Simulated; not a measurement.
K2NaCl3 (P-3m1) from a database structure, relaxed with r2SCAN, was run in a plane-wave code under altered settings. All numbers are computed, without spin polarisation but where a row says otherwise.

```
CELL_PARAMETERS angstrom
4.27007 0.00000 0.00000
-2.13503 3.69799 0.00000
0.00000 0.00000 10.60955
ATOMIC_POSITIONS crystal
K 0.33333 0.66667 0.67828
K 0.66667 0.33333 0.32172
Na 0.00000 0.00000 0.00000
Cl 0.33333 0.66667 0.14306
Cl 0.66667 0.33333 0.85694
Cl 0.00000 0.00000 0.50000
```

The base run's other keys:
```yaml
kpoints:
  mp_grid: { grid: [6, 6, 2] }
hamiltonian:
  xc: hse06
scf:
  occupations: { method: fixed }
  n_extra_bands: 5
```

It takes 12 iterations with 3281 plane waves at 420 eV and 14 k points, and leaves a mean stress of +0.49 GPa. The gap over this mesh is 6.423 eV. It ran on 4 threads of Arm Neoverse N1, on a shared host.

Outcomes, with energy and stress as changes against the base:
```tsv
setting	outcome	ΔF (meV/atom)	Δ mean stress (GPa)	gap on the mesh (eV)	iterations	wall time
PBE hybrid, exx coeff 0.1, omega 0.5 1/Å	converged	–	+0.2	5.376	10	52 s
basis.xc_grid: 3	converged	0.0	0.0	6.423	12	54 s
```
A dash marks a value that wasn't obtained or can't be compared. Stress is positive in compression. The base took 54 s. The base's mesh is coarse for a hybrid, so its own values aren't converged.

- PBE hybrid, exx coeff 0.1, omega 0.5 1/Å. That is 10 % exact exchange, screened with ω = 0.5 1/Å, against HSE06's 25 % screened at 0.208 1/Å. The mean stress moves by +0.2 GPa and the gap on the mesh by -1.048 eV (to 5.376). Totals of different functionals aren't comparable.

Within 1 meV an atom, 0.1 GPa and 0.005 eV of the base stay: basis.xc_grid: 3.

The program warns that its thresholds are loose for a hybrid's stress.

The meshes of the hybrids are coarse, so their gaps aren't converged to the digits shown.
